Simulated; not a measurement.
MgS (rock salt), relaxed and computed with several functionals (plane waves, PAW).

| functional | a (Å) | gap (eV) | ΔH_f (eV/atom) | B₀ by P(V) fit (GPa) | electron conductivity mass (mₑ) |
|---|---|---|---|---|---|
| r²SCAN | 5.205 | 3.47 | -1.67 | 79.8 | 0.35 |
| PBE | 5.230 | 2.76 | -1.44 | 73.9 | 0.34 |
| PBEsol | 5.182 | 2.73 | -1.49 | 78.1 | 0.34 |

All cells were relaxed under the symmetry of their starts (and spin orders); stability against distortions was not tested throughout.

Potentials: the earlier of the program's two PAW sets. The files were generated under PBE; for other functionals the program regenerates the frozen cores, and for LDA and PBEsol the local potential too.

The program is a plane-wave DFT code.

Formation energies count from the lowest solids of the elements computed at the same level, not from gases.
